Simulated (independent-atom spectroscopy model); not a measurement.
X-ray fluorescence of Dy₃Mg

Material: Dy₃Mg, density 7.2 g/cm³ (from a DFT-relaxed cell). Calculated with the Sherman equation for a thick sample under monochromatic light: primary fluorescence only, ideal detector. Only a fixed set of main lines is modelled (Kα, Kβ; from Sc Lℓ, Lη, Lα, Lβ1-4,6,15, Lγ1-3; from Gd Mα and Mβ, which are rough), and Siegbahn partners within 80 eV are merged at their weighted mean. Lines under 1 keV or 0.3 % are left out.

Conditions: 15 keV photons, incidence 30°, take-off 60° from the surface.

| energy (keV) | assignment | relative intensity | depth (μm) |
| --- | --- | --- | --- |
| 1.291 | Dy Mα1,2 | 1.4 | 0.73 |
| 5.743 | Dy Lℓ | 3.5 | 2.7 |
| 6.491 | Dy Lα1,2 | 100.0 | 3.3 |
| 6.534 | Dy Lη | 1.6 | 3.3 |
| 7.204 | Dy Lβ4 | 12.8 | 3.7 |
| 7.248 | Dy Lβ1 | 70.0 | 3.8 |
| 7.370 | Dy Lβ3 | 18.3 | 3.8 |
| 7.374 | Dy Lβ6 | 1.2 | 3.8 |
| 7.636 | Dy Lβ2,15 | 20.7 | 4.0 |
| 8.426 | Dy Lγ1 | 8.9 | 2.7 |
| 8.737 | Dy Lγ2,3 | 4.8 | 2.4 |

The depth is the 1/e sampling depth of each line in this geometry.

No peak is listed for Mg: its lines are not excited, lie outside the range or fall under the cut.
